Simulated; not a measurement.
With HSE06 in a plane-wave PAW code, Al2ZnSe4 in the tetragonal phase (I-4; Al on 2d, Al on 2b, Zn on 2a, Se on 8g) relaxes to a = 5.596 Å, c = 10.897 Å. Al on 2d has 4 nearest neighbours from 2.40 Å (tetrahedral); Al on 2b has 4 nearest neighbours from 2.40 Å (tetrahedral); Zn has 4 nearest neighbours from 2.48 Å (tetrahedral); Se has 3 nearest neighbours from 2.40 Å (trigonal pyramidal).

It is gapped at this level: 3.27 eV (smallest direct gap 3.27 eV).

The bulk modulus is 41.9 GPa. Bader charges are Al +2.20, Zn +0.85, Se -1.31 e.

The workflow started from a Materials Project entry (that database holds measured and hypothetical structures alike); the Crystallography Open Database files this formula in space group No. 82, but the cells were not matched. Its standing as an ambient phase is unchecked. The HSE06 relaxation kept the symmetry of its start; whether a distortion lowers the energy is not shown. The hybrid was solved on a coarse mesh, the path and, where they were found, the r²SCAN edge points; its band edges are the extreme levels among these. Spin–orbit coupling is left out wherever it is not named.

Potentials: the later of the program's two PAW sets.
